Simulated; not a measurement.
A relaxation computed with an electronic-structure code, from input to last step.

```yaml
crystal:
  lattice:
    - [-1.6692155216, 3.7416455032, 4.4287316236]
    - [1.6692155216, -3.7416455032, 4.4287316236]
    - [1.6692155216, 3.7416455032, -4.4287316236]
  atoms:
    - { symbol: "Y", position: [0.2408360802, 0.7408360802, 0.5] }
    - { symbol: "Y", position: [0.7591639198, 0.2591639198, 0.5] }
    - { symbol: B, position: [0.0, 0.0, 0.0] }
    - { symbol: Sn, position: [0.7147531075, 0.5, 0.2147531075] }
    - { symbol: Sn, position: [0.2852468925, 0.5, 0.7852468925] }
basis:
  ecutwfc: 420
kpoints:
  mp_grid: { grid: [12, 12, 12] }
hamiltonian:
  xc: pbesol
scf:
  occupations: { method: gaussian, width: 0.1 }
output:
  forces: true
  stress: true
  eigenvalues: true
relax:
  adjacent_minimum: "off"
  f_tol: 0.01
  max_steps: 60
  cell: { stress_tol: 0.1 }
```

```bash
dft run input.yaml --threads 1 --pin off --max-ram 2560MiB --backend cpu --events-out ev --progress --plain --runs-dir out
```

The calculation used an electronic-structure code, DFT PBEsol, scalar-relativistic, plane waves, PAW.

Of 5 frames 4 are shown, positions in Å and forces in eV/Å; the SCF threshold varies from step to step. Steps run on the plane waves of an earlier cell, with a Pulay correction in the pressure. The basis is chosen afresh for the last frame, the zero of the energies, and at times for earlier ones too; energy and pressure can step there, also at an unchanged geometry. Where two frames share a geometry here, they differ by under 2 meV/atom and 0.3 GPa.

```xyz
5
Lattice="-1.6692 3.7416 4.4287 1.6692 -3.7416 4.4287 1.6692 3.7416 -4.4287" Properties=species:S:1:pos:R:3:forces:R:3 pbc="T T T" step=1 free_energy_over_end_meV_per_atom=2.02 pressure_GPa=0.06
Y     1.6692    0.0000    2.1332    0.0000    0.0000    0.0139
Y     0.0000    3.7416    2.2955    0.0000    0.0000   -0.0139
B     0.0000    0.0000    0.0000    0.0000    0.0000    0.0000
Sn    0.0000    1.6071    4.4287    0.0000   -0.0242    0.0000
Sn    1.6692    2.1346    0.0000    0.0000    0.0242    0.0000
5
Lattice="-1.7080 3.6763 4.4077 1.7080 -3.6763 4.4077 1.7080 3.6763 -4.4077" Properties=species:S:1:pos:R:3:forces:R:3 pbc="T T T" step=2 free_energy_over_end_meV_per_atom=0.94 pressure_GPa=0.01
Y     1.7080    0.0000    2.1260    0.0000    0.0000    0.0017
Y     0.0000    3.6763    2.2818    0.0000    0.0000   -0.0017
B     0.0000    0.0000    0.0000    0.0000    0.0000    0.0000
Sn    0.0000    1.5605    4.4077    0.0000    0.0842    0.0000
Sn    1.7080    2.1159    0.0000    0.0000   -0.0842    0.0000
5
Lattice="-1.6942 3.6943 4.4300 1.6942 -3.6943 4.4300 1.6942 3.6943 -4.4300" Properties=species:S:1:pos:R:3:forces:R:3 pbc="T T T" step=3 free_energy_over_end_meV_per_atom=0.06 pressure_GPa=-0.21
Y     1.6942    0.0000    2.1392    0.0000    0.0000    0.0063
Y     0.0000    3.6943    2.2909    0.0000    0.0000   -0.0063
B     0.0000    0.0000    0.0000    0.0000    0.0000    0.0000
Sn    0.0000    1.5847    4.4300    0.0000   -0.0044    0.0000
Sn    1.6942    2.1096    0.0000    0.0000    0.0044    0.0000
5
Lattice="-1.6926 3.6910 4.4232 1.6926 -3.6910 4.4232 1.6926 3.6910 -4.4232" Properties=species:S:1:pos:R:3:forces:R:3 pbc="T T T" step=5 free_energy_over_end_meV_per_atom=0.00 pressure_GPa=0.04
Y     1.6926    0.0000    2.1381    0.0000    0.0000   -0.0055
Y     0.0000    3.6910    2.2851    0.0000    0.0000    0.0055
B     0.0000    0.0000    0.0000    0.0000    0.0000    0.0000
Sn    0.0000    1.5826    4.4232    0.0000    0.0098    0.0000
Sn    1.6926    2.1084    0.0000    0.0000   -0.0098    0.0000
```

The run took 5.5 min on 1 thread of Intel(R) Xeon(R) Platinum 8488C (Sapphire Rapids) (shared host), peak memory 1 GiB.